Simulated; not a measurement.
**Question.** Each is relaxed and computed with plane-wave PAW r²SCAN. Which is the only one with a gap?
(A) BAs, P-6m2 (B on 1a, As on 1f)
(B) KAsH2O4, Fdd2 (Pearson symbol oF64)
(C) Ga2AsRh5, Pbam (Pearson symbol oP16)
(D) NbCoAs, Pnma (Nb on 4c, Co on 4c, As on 4c)

**Answer.** B, KAsH2O4, Fdd2 (Pearson symbol oF64). KAsH2O4: gap 4.86 eV (direct); BAs: metal; Ga2AsRh5: metal; NbCoAs: metal. Constructed cells (a structure type filled with these elements, in neither database checked): BAs, P-6m2 (B on 1a, As on 1f). Not the usual ambient phase: BAs, P-6m2 (B on 1a, As on 1f). Standing as an ambient phase not checked: KAsH2O4, Fdd2 (Pearson symbol oF64); Ga2AsRh5, Pbam (Pearson symbol oP16); NbCoAs, Pnma (Nb on 4c, Co on 4c, As on 4c). All cells were relaxed under the symmetry of their starts (and spin orders); stability against distortions was not tested throughout. Rows with no word on spin ran without spin polarisation. Scalar-relativistic: spin–orbit coupling is off unless named, which matters more the heavier the elements.

Potentials: the later of the program's two PAW sets.
